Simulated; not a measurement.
BeSO4 in space group I-4 (No. 82; S on 2a, Be on 2c, O on 8g), DFT-PBE with PAW potentials, all energies at zero smearing, with the estimated change up to a 700 eV cutoff added, with one set of potentials and settings (totals compare only within such a set). Cell of 6 atoms (1 S, 1 Be, 4 O): -3265.608 eV.

```csv
element,reference phase,E (eV/atom)
S,"Fddd, 32 atoms in the cell",-902.0599
Be,"P6_3/mmc, 2 atoms in the cell",-92.7620
O,"C2/m, 4 atoms in the cell, spin-polarised",-565.0000
```

Formation energy per atom, worked out: (-3265.608 − 1×(-902.0599) − 1×(-92.7620) − 4×(-565.0000))/6 = -1.798 eV/atom (-173 kJ per mol of atoms), at 0 K, without zero-point energy or fitted corrections.

The workflow started from an entry of the Crystallography Open Database (COD). Whether it is the stable phase at ambient conditions was not checked. The cell was relaxed with PBE under the symmetry of its start; its stability against distortions is not shown here. The references are the lowest solids computed at this level, not always the standard phases (solids in place of the gases).

Potentials: the later of the program's two PAW sets.
